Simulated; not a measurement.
Input and command of a calculation (plane waves; scalar-relativistic PAW potentials unless the input names others):

```yaml
crystal:
  lattice:
    - [0.0, 3.7313946033, 3.7313946033]
    - [3.7313946033, 0.0, 3.7313946033]
    - [3.7313946033, 3.7313946033, 0.0]
  atoms:
    - { symbol: Rh, position: [0.625, 0.625, 0.625], spin: 0.93 }
    - { symbol: Rh, position: [0.125, 0.625, 0.625], spin: 0.93 }
    - { symbol: Rh, position: [0.625, 0.625, 0.125], spin: 0.93 }
    - { symbol: Rh, position: [0.625, 0.125, 0.625], spin: 0.93 }
    - { symbol: Cl, position: [0.0, 0.0, 0.0] }
    - { symbol: Cl, position: [0.25, 0.25, 0.25] }
basis:
  ecutwfc: 420
kpoints:
  mp_grid: { grid: [10, 10, 10] }
hamiltonian:
  xc: pbe
scf:
  occupations: { method: gaussian, width: 0.1 }
  mixing: { algorithm: anderson, beta: 1.5, ndim: 1, preconditioner: none }
  max_iter: 60
output:
  forces: true
  eigenvalues: true
  stress: true
magnetization:
  spin_polarized: true
```

```bash
dft run input.yaml --threads 1 --pin off --max-ram 2560MiB --backend cpu --events-out ev --progress --plain --runs-dir out
```

**Question.** What will the program do with this input?

**Answer.** The program refuses it, because of mixing far too strong (scf.mixing: not typed → {"algorithm": "anderson", "beta": 1.5, "ndim": 1, "preconditioner": "none"}). Without that key it is accepted.

Abridged log:
```
Error: invalid value for `scf.mixing.beta`: must be finite and in (0, 1]; got 1.5
```